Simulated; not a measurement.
**Bi3F: balancing the decomposition**

The calculation used DFT PBE, scalar-relativistic, plane waves, PAW. All cells share a 420 eV cutoff and Γ-centred k meshes spaced at most about 0.3 Å⁻¹ (about 0.25 or finer for metals, 2π included). No spin polarisation.

Energies over the elements count from the elements' standard structures at the same level (F₂ as a molecule), with no fitted energy shifts.

These are static total energies at zero pressure. These runs have no spin–orbit coupling, which can matter for Bi.

A trial structure of Bi3F (reached from: HgPb3 type (P4/mmm); relaxed: space group P4/mmm (No. 123), a = 3.759 Å, c = 7.296 Å) has a formation energy of -0.450 eV/atom. At its composition the lowest mixture among the elements and 2 reference phases computed alike (others may be missing) consists of these:

```json
{"phase": "Bi (solid)", "source": "element", "ΔE_f (eV/atom)": "0.000"}
{"phase": "BiF3 (Pnma)", "source": "Materials Project", "ΔE_f (eV/atom)": "-2.420"}
```

Problem. Write the balanced decomposition and find its energy per atom, per formula unit and per mole of formula units.

Solution. Balancing Bi and F gives 3 Bi3F → 8 Bi + BiF3. The left side holds 12 atoms, and the products take 8/12 (Bi) and 4/12 (BiF3) of them. The mixture therefore lies at 8/12 × (0.000) + 4/12 × (-2.420) = -0.807 eV/atom. The reaction energy is -0.807 − (-0.450) = -0.357 eV/atom. Times 4 atoms that is -1.428 eV per Bi3F, and times 96.485 it is -138 kJ per mole of Bi3F. Decomposition is downhill, so the trial structure is unstable against this mixture.
